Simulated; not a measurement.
Ti2NS2:
```
CELL_PARAMETERS angstrom
      3.18093     0.00000     0.00000
     -1.59046     2.75476     0.00000
      0.00000     0.00000    37.00000
ATOMIC_POSITIONS crystal
  S  0.33333 0.66667 0.42671
  Ti 0.66667 0.33333 0.46830
  N  0.00000 0.00000 0.50000
  Ti 0.33333 0.66667 0.53170
  S  0.66667 0.33333 0.57329
```
The layer is periodic in x and y and isolated along z.

Relaxed with PBE.

**Question.** All from PBE in a plane-wave PAW code, unless another level is named. Give the dynamical stability at Γ.

**Answer.** no clearly imaginary mode.

**Question.** And the highest zone-centre frequency?

**Answer.** 509 cm⁻¹.

Space group P-3m1 (M2XT2 MXene (fcc sites)-type). The layer was typed in or built on a layer type; whether it exists free-standing was not checked. The PBE relaxation kept the symmetry of its start. The workflow began spin-polarised and lost its moments. As this level gives no gap, phonon frequencies hold no LO–TO term and depend on the k-mesh and smearing (Fermi–Dirac, 0.1 eV here).

Potentials: the later of the program's two PAW sets.
